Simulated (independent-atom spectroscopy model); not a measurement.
Calculated for a thin film: kinematic factor at the mean atomic weight, Rutherford cross section in the laboratory frame with L'Ecuyer screening, area = atoms × cross section. Energy loss, isotope splitting and nuclear resonances are left out, resolution is ideal, and atoms about as light as the ion give no peak. Conditions: 1 MeV ⁴He ions, scattering angle 170°.

Question: Which composition gives this spectrum?

| energy (keV) | relative intensity |
| --- | --- |
| 517 | 36.1 |
| 553 | 7.1 |
| 868 | 100.0 |

In this model the signal per atom, relative to the largest, is 0.0602 for the peak at 517, 0.0714 for the peak at 553, 1.00 for the peak at 868.

A. Mg₆AlCd
B. Mg₁₇Al₁₁Cd
C. Mg₁₄AlCd
D. Mg₁₆Al₁₂Cd

Answer: A. Assignments: 517 Mg, 553 Al, 868 Cd. Intensity over signal per atom gives Mg 36.1/0.0602 ≈ 600, Al 7.1/0.0714 ≈ 100, Cd 100.0/1.00 ≈ 100, in the ratio 6 : 1 : 1.
